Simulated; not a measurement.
A scan (energy against volume; even scaling of the relaxed cell, symmetry kept) gave these values. Level of theory: PBE (plane waves to 420 eV, PAW, scalar-relativistic).

| Item | Value |
|---|---|
| Bulk modulus B₀ (third-order Birch-Murnaghan fit) | 173 GPa |
| Pressure derivative B₀′ (fit) | 4.5 |
| Equilibrium volume of the fit | 12.48 Å³/atom |

Problem. Of these crystals, all scanned alike, which one is it?
A. TiPbO₃ (cubic perovskite)
B. CuI (zinc blende)
C. AlAs (zinc blende)
D. BAs (zinc blende)

Solution. A, TiPbO₃ (cubic perovskite). The others have, for the bulk modulus: AlAs 66.9 GPa, CuI 38.9 GPa, BAs 131 GPa

All were relaxed with their symmetry unable to fall. CuI is run without spin polarisation. Spin-orbit coupling is left out. This is a high-temperature form of TiPbO3. TiPbO3 is run without spin polarisation.

(Under strain, the slope of the energy per volume gives the stress and its curvature an elastic modulus.)
